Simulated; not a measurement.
A plane-wave DFT run (scalar-relativistic PAW potentials unless the input names others): input and command.

```yaml
crystal:
  lattice:
    - [0.0, 0.0, 6.6411715153]
    - [6.0624807897, -3.5001749159, 0.0]
    - [0.0, 7.0003498318, 0.0]
  atoms:
    - { symbol: "Y", position: [-0.114203167, 0.0, 0.3333333333], spin: 1.0 }
    - { symbol: Al, position: [0.0189776862, 0.3333333333, 1.0] }
    - { symbol: Al, position: [0.5125676296, 0.3601648359, 0.3478472942] }
    - { symbol: Al, position: [0.5125676296, -0.0145139609, 0.6789842083] }
    - { symbol: Al, position: [0.5125676296, 0.654349125, 0.9731684975] }
    - { symbol: As, position: [0.4314694684, 0.0, 0.3333333333] }
    - { symbol: As, position: [0.3415440275, 0.6666666667, 0.6666666667] }
    - { symbol: As, position: [0.3885334165, 0.3333333333, 1.0] }
    - { symbol: As, position: [0.8837601864, 0.4444334422, 0.3777016174] }
    - { symbol: As, position: [0.8837601864, -0.0443682841, 0.7333984914] }
    - { symbol: As, position: [0.8837601864, 0.5999348419, 0.8888998912] }
basis:
  ecutwfc: 420
  xc_grid: 2
kpoints:
  mp_grid: { grid: [2, 3, 3], shift: [0.5, 0.0, 0.0] }
hamiltonian:
  xc: gga
scf:
  occupations: { method: gaussian, width: 0.02 }
  max_iter: 50
output:
  forces: true
  eigenvalues: true
magnetization:
  spin_polarized: true
```

```bash
dft run input.yaml --threads 4 --pin off --max-ram 10240MiB --backend cpu --events-out ev --progress --plain --runs-dir out
```

Will this input run?

The program refuses it, because of an unknown functional (hamiltonian.xc: "pbe" → "gga"). With the sound run's settings it is accepted.

Abridged log:
```
Error: YAML parse error: error: line 24 column 7: hamiltonian.xc: unknown variant `gga`, expected one of `lda`, `lda-pw`, `pw92`, `pbe`, `pbesol`, `rpbe`, `revpbe`, `blyp`, `pbe0`, `revpbe0`, `b3lyp`, `b3lyp5`, `hse06`, `wpbeh`, `hiss`, `lc_wpbe`, `cam_b3lyp`, `hf`, `r2scan`, `r2scanh`, `r2scan0`, `r2scan50`
  --> <input>:24:7
   |
22 |   mp_grid: { grid: [2, 3, 3], shift: [0.5, 0.0, 0.0] }
23 | hamiltonian:
24 |   xc: gga
   |       ^ hamiltonian.xc: unknown variant `gga`, expected one of `lda`, `lda-pw`, `pw92`, `pbe`, `pbesol`, `rpbe`, `revpbe`, `blyp`, `pbe0`, `revpbe0`, `b3lyp`, `b3lyp5`, `hse06`, `wpbeh`, `hiss`, `lc_wpbe`, `cam_b3lyp`, `hf`, `r2scan`, `r2scanh`, `r2scan0`, `r2scan50`
25 | scf:
26 |   occupations: { method: gaussian, width: 0.02 }
   |
```